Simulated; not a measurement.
Si in space group P6_3/mmc (No. 194; Si on 4f, Si on 4e) under volume change, PBEsol (plane waves, PAW), shape and atoms relaxed at each volume.

```
V (Å³/atom)  E − E(relaxed) (meV/atom)  P (GPa)  gap on the k-mesh (eV)
-----------  -------------------------  -------  ----------------------
18.224                            55.9    10.78                    0.24
18.825                            23.5     6.61                    0.32
19.426                             ___      ___                     ___
20.027                             0.0     0.00                    0.45
20.628                             5.0    -2.60                    0.51
21.228                            19.1    -4.83                    0.56
21.829                             ___      ___                     ___
```

**Question.** Fill in the missing entries.

**Answer.** 
- 19.426, E − E(relaxed) (meV/atom): 5.6
- 19.426, P (GPa): 3.05
- 19.426, gap on the k-mesh (eV): 0.39
- 21.829, E − E(relaxed) (meV/atom): 40.8
- 21.829, P (GPa): -6.72
- 21.829, gap on the k-mesh (eV): 0.61

**Question.** What does a third-order Birch–Murnaghan fit give for V₀, B₀ and B′?

**Answer.** V₀ = 20.03 Å³/atom, B₀ = 93.6 GPa, B′ = 4.2.

**Question.** How does the gap respond to pressure near equilibrium?

**Answer.** dE_g/d ln V ≈ 2.0 eV, so dE_g/dP = −(dE_g/d ln V)/B₀ ≈ -21 meV/GPa (for the gap sampled on this mesh).

The start of the workflow was typed in or built on a structure type; the Crystallography Open Database copy checked does not list it. It is not the phase usual at ambient conditions (space group No. 227). The cell was relaxed with PBEsol under the symmetry of its start; whether a distortion lowers the energy is not shown.

Potentials: the later of the program's two PAW sets.
